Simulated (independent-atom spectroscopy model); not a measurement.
X-ray reflectivity of Ru / Ni / CuO / MgO

Calculated: specular X-ray reflectivity by Parratt recursion with Névot-Croce roughness and Henke factors; no beam divergence or background; θ is the grazing angle of incidence, not 2θ. Photon energy 6930.3 eV; layers from the top.

```tsv
layer	density (g/cm³)	thickness (nm)	roughness of its top (nm)
Ru	11.34	2.11	0.57
Ni	7.85	35.7	0.7
CuO	5.52	1.77	0.51
MgO	3.58	substrate	0.59
```

| θ (°) | log₁₀ R |
| --- | --- |
| 0.08 | -0.01 |
| 0.11 | -0.02 |
| 0.14 | -0.02 |
| 0.17 | -0.03 |
| 0.2 | -0.03 |
| 0.23 | -0.04 |
| 0.26 | -0.04 |
| 0.29 | -0.05 |
| 0.32 | -0.06 |
| 0.35 | -0.07 |
| 0.38 | -0.08 |
| 0.41 | -0.11 |
| 0.44 | -0.17 |
| 0.47 | -0.69 |
| 0.5 | -0.69 |
| 0.53 | -1.05 |
| 0.56 | -0.89 |
| 0.59 | -1.44 |
| 0.62 | -1.26 |
| 0.65 | -1.22 |
| 0.68 | -1.65 |
| 0.71 | -1.64 |
| 0.74 | -1.47 |
| 0.77 | -1.69 |
| 0.8 | -2.00 |
| 0.83 | -1.81 |
| 0.86 | -1.78 |
| 0.89 | -2.02 |
| 0.92 | -2.21 |
| 0.95 | -2.06 |
| 0.98 | -2.05 |
| 1.01 | -2.27 |
| 1.04 | -2.42 |
| 1.07 | -2.32 |
| 1.1 | -2.31 |
| 1.13 | -2.48 |
| 1.16 | -2.64 |
| 1.19 | -2.59 |
| 1.22 | -2.57 |
| 1.25 | -2.68 |
| 1.28 | -2.85 |
| 1.31 | -2.87 |
| 1.34 | -2.84 |
| 1.37 | -2.89 |
| 1.4 | -3.04 |
| 1.43 | -3.14 |
| 1.46 | -3.13 |
| 1.49 | -3.13 |
| 1.52 | -3.23 |
| 1.55 | -3.38 |
| 1.58 | -3.43 |
| 1.61 | -3.40 |
| 1.64 | -3.43 |
| 1.67 | -3.59 |
| 1.7 | -3.74 |
| 1.73 | -3.71 |
| 1.76 | -3.67 |
| 1.79 | -3.78 |
| 1.82 | -4.01 |
| 1.85 | -4.05 |

The reflectivity stays below one half from 0.47° on. Away from its ends the grid shows 10 minima deeper than 0.02 in log₁₀ R, and log₁₀ R is -4.1 at 1.85°.
